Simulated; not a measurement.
HfTiO4 (space group P2_12_12)

```xyz
12
Lattice="4.6993 0.0000 0.0000 0.0000 5.0658 0.0000 0.0000 0.0000 5.6194" Properties=species:S:1:pos:R:3 pbc="T T T"
Hf     0.0000     0.0000     0.4550
Hf     2.3497     2.5329     5.1644
Ti     0.0000     2.5329     2.4036
Ti     2.3497     0.0000     3.2158
O      3.3807     0.8117     4.7909
O      1.3186     4.2540     4.7909
O      1.0311     1.7212     0.8286
O      3.6683     3.3446     0.8286
O      1.2446     1.6430     3.5116
O      3.4548     3.4228     3.5116
O      3.5942     0.8899     2.1078
O      1.1051     4.1759     2.1078
```

The volume is varied about the relaxed value V₀ at fixed cell shape. The atoms relax within the cell's symmetry.

All values below come from PBEsol (plane waves to 420 eV, PAW, scalar-relativistic). k mesh 6×5×5 (Γ-centred), Fermi-Dirac smearing 0.05 eV. E stands for the smeared free energy. Stress and pressure are positive under compression. With the shape held, the modulus is that of even scaling; a crystal free to change shape is softer. HfTiO4 is run without spin polarisation. HfTiO4 was relaxed with its symmetry unable to fall. Spin-orbit coupling is left out, though Hf is heavy. This structure of HfTiO4 comes from the Materials Project and wasn't matched to a measured cell, so whether it has been observed is unchecked. The zero of ΔE is the relaxed starting cell.

```json
[
 {"V (Å³/atom)": "9.364", "ΔE (meV/atom)": "228.4"},
 {"V (Å³/atom)": "9.810", "ΔE (meV/atom)": "124.2"},
 {"V (Å³/atom)": "10.256", "ΔE (meV/atom)": "52.7"},
 {"V (Å³/atom)": "10.702", "ΔE (meV/atom)": "12.5"},
 {"V (Å³/atom)": "11.148", "ΔE (meV/atom)": "0.0"},
 {"V (Å³/atom)": "11.594", "ΔE (meV/atom)": "11.2"},
 {"V (Å³/atom)": "12.040", "ΔE (meV/atom)": "42.2"},
 {"V (Å³/atom)": "12.486", "ΔE (meV/atom)": "withheld"},
 {"V (Å³/atom)": "12.932", "ΔE (meV/atom)": "149.5"}
]
```

Problem. Fit a third-order Birch-Murnaghan form (E₀, V₀, B₀, B₀′ free) to the given rows and predict ΔE at V = 12.486.

Solution. Least squares on the 8 given rows: ΔE = E₀ + (9V₀B₀/16)·y²·[2 + (B₀′ − 4)y], y = (V₀/V)^(2/3) − 1, with V₀ = 11.160 Å³/atom, B₀ = 205.3 GPa (160.2 GPa = 1 eV/Å³; the term in eV is multiplied by 1000), B₀′ = 2.74, E₀ = 0.71 meV/atom; root-mean-square residual 0.76 meV/atom. At 12.486 the fit gives 88.2 meV/atom; the calculation gives 89.6 meV/atom, so the interpolation is off by -1.4 (-1.6 %). For the pressure the fit gives -19.7 GPa against the computed -19.5 GPa.

(A scan under strain: stresses follow from slopes of the energy per volume, elastic moduli from its curvatures.)
